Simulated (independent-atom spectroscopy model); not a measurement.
## Simulated characterisation of BaBrF

Density 5.189 g/cm³ (from a cell in the Crystallography Open Database); formula mass 236 g/mol; mass fractions Ba 58.1 %, Br 33.8 %, F 8.0 %.

**Ion backscattering.** Simulated ion backscattering from a thin film (Rutherford cross sections with L'Ecuyer screening, mean atomic weights, no energy loss or resonances); ideal resolution, and atoms about as light as the ion give no peak.

Conditions: 1 MeV ⁴He ions, scattering angle 150°.

```
energy (keV)  assignment  relative intensity  kinematic factor  cross section (b/sr)
         450           F                 2.4            0.4498                 0.445
         829          Br                39.3            0.8293                  7.18
         897          Ba               100.0            0.8969                  18.2
```

**Neutron scattering length density.** Calculated from tabulated bound coherent scattering lengths (real part) and cross sections, with absorption scaled as 1/v; nuclear scattering only.

Wavelength 10 Å.

```
Scattering length density                                : 2.32 × 10⁻⁶ Å⁻²
Critical q                                               : 0.0108 Å⁻¹
Absorption coefficient                                   : 0.589 cm⁻¹
Incoherent coefficient                                   : 0.00332 cm⁻¹
N × coherent cross section (no crystal structure)        : 0.173 cm⁻¹
1/e length, absorption and incoherent                    : 16.9 mm
X-ray scattering length density at Cu Kα (rₑNΣf₁, Henke) : 36.7 × 10⁻⁶ Å⁻²
```
